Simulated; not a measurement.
**Magnetic orders of VOs**

The calculation used DFT r2SCAN, scalar-relativistic, plane waves, PAW.

```
V Os
1.0
     2.76341    0.00000    0.00000
    -1.38171    2.39318    0.00000
     0.00000    0.00000    4.25802
V Os
1 1
Direct
  0.66667 0.33333 0.00000
  0.00000 0.00000 0.50000
```

| Item | Value |
| --- | --- |
| plane-wave cutoff | 500 eV |
| Γ-centred k-mesh | 18×18×10 |
| occupation rule | Gaussian smearing, 0.1 eV |
| list of starting moments (μB, in atom order) | 3.5 0 |
| check for lower electronic states after the SCF | off |

All runs keep this geometry, which isn't relaxed for the lowest state (largest force there 0.000 eV/Å, pressure -2.8 GPa) and needn't be a stable compound; relaxing each order would shift the differences by some 10 meV/atom, going by the pressures and a bulk modulus of about 150 GPa. r2SCAN tends to overstate moments in metals, so a weak moment here may be absent in the real material. Site moments are spin moments in atom-centred spheres that scale with the neighbour distance. The states are those that the runs reached from these starts; a lower one can exist. No antiferromagnetic start is among these.

**Question.** Starts tried: no spin; large parallel starting moments. Which state comes out lowest, and what are the moments?

**Answer.** The lowest state is ferromagnetic, reached from the start “large parallel starting moments”, with site moments (μB) V +1.27, Os -0.18.

```tsv
start	ends	energy above lowest (meV/atom)	site moments (μB)	gap on mesh (eV)	P (GPa)
no spin	non-magnetic	55.0	none over 0.05	metal	-6.7
large parallel starting moments	ferromagnetic	0.00	V +1.27, Os -0.18	metal	-2.8
```

Cost: 2 runs of about 3.4 core-minutes in all, on Arm Neoverse V1 (shared hosts).